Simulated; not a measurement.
A plane-wave DFT run (scalar-relativistic PAW potentials unless the input names others): input and command.

```yaml
crystal:
  lattice:
    - [0.0, 3.6713799187, 3.6713799187]
    - [3.6713799187, 0.0, 3.6713799187]
    - [3.6713799187, 3.6713799187, 0.0]
  atoms:
    - { symbol: Ba, position: [0.5, 0.5, 0.5] }
    - { symbol: Zr, position: [0.0, 0.0, 0.0] }
    - { symbol: Zr, position: [0.25, 0.25, 0.25] }
    - { symbol: Zr, position: [0.75, 0.75, 0.75] }
basis:
  ecutwfc: 420
kpoints:
  mp_grid: { grid: [0, 10, 10] }
hamiltonian:
  xc: pbesol
scf:
  occupations: { method: gaussian, width: 0.1 }
  max_iter: 50
output:
  forces: true
  eigenvalues: true
  stress: true
```

```bash
dft run input.yaml --threads 1 --pin off --max-ram 1331MiB --backend cpu --events-out ev --progress --plain --runs-dir out
```

**Question.** Will this input run?

**Answer.** The program refuses it, because of a mesh with a zero (kpoints.mp_grid.grid: [10, 10, 10] → [0, 10, 10]). With the sound run's settings it is accepted.

Abridged log:
```
Error: invalid value for `kpoints.mp_grid.grid`: each dimension must be in 1..=255
```